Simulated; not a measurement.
## Data sheet: ZrO$_{2}$ (DFT)

ZrO2:
```cif
data_O4Zr2
_chemical_formula_sum 'Zr2 O4'
_space_group_name_H-M_alt 'P 1'
_space_group_IT_number 1
_cell_length_a 3.58447
_cell_length_b 3.58447
_cell_length_c 5.17879
_cell_angle_alpha 90.000
_cell_angle_beta 90.000
_cell_angle_gamma 90.000
loop_
_space_group_symop_operation_xyz
  'x, y, z'
loop_
_atom_site_label
_atom_site_type_symbol
_atom_site_fract_x
_atom_site_fract_y
_atom_site_fract_z
_atom_site_occupancy
Zr1 Zr 0.00000 0.00000 0.00000 1
Zr2 Zr 0.50000 0.50000 0.50000 1
O1 O 0.00000 0.50000 0.29885 1
O2 O 0.00000 0.50000 0.79885 1
O3 O 0.50000 0.00000 0.20115 1
O4 O 0.50000 0.00000 0.70115 1
```

Space group P4_2/nmc (No. 137); conventional cell a = b = 3.584 Å, c = 5.179 Å, α = β = γ = 90.00°.

Method: PBEsol in a plane-wave PAW code. Geometry: relaxed at this level of theory. Other levels are named where they apply.

**Cell and energy**

```yaml
volume_per_atom: 11.09 Å³
density: 6.15 g/cm³
Formation energy from the elements (no fitted shifts): -3.45 eV/atom
```

**Electronic structure**

```yaml
band_gap: 4.00 eV (indirect)
valence_band_maximum: on the M–Γ line, 57 % of the way from M
conduction_band_minimum: at Γ
smallest_direct_gap_on_the_standard_path: 4.12 eV
electron_effective_mass: 0.57, 0.57, 2.1 mₑ (principal values)
Electron effective mass with spin–orbit coupling: 0.57, 0.57, 2.1 mₑ (principal values)
hole_effective_mass: 0.69, 2.3, 14 mₑ (principal values)
Hole effective mass with spin–orbit coupling: 0.69, 2.3, 10 mₑ (principal values)
HSE06 gap on the PBEsol cell: 5.73 eV
Gap with spin–orbit coupling: 4.00 eV
```

**Mechanics**

```yaml
Bulk modulus (Birch–Murnaghan fit): 181 GPa
Pressure derivative B′: 5.9
```

This is a known high-temperature phase of the composition, computed here at zero pressure and temperature. Symmetry was held in the PBEsol relaxation; its stability against distortions is not shown here. The run is not spin-polarised. The references are the lowest solids computed at this level, not always the standard phases (solids in place of the gases). Scalar-relativistic: spin–orbit coupling is off unless named, which matters more the heavier the elements.

Potentials: the earlier of the program's two PAW sets. The files were generated under PBE; for other functionals the program regenerates the frozen cores, and for LDA and PBEsol the local potential too.
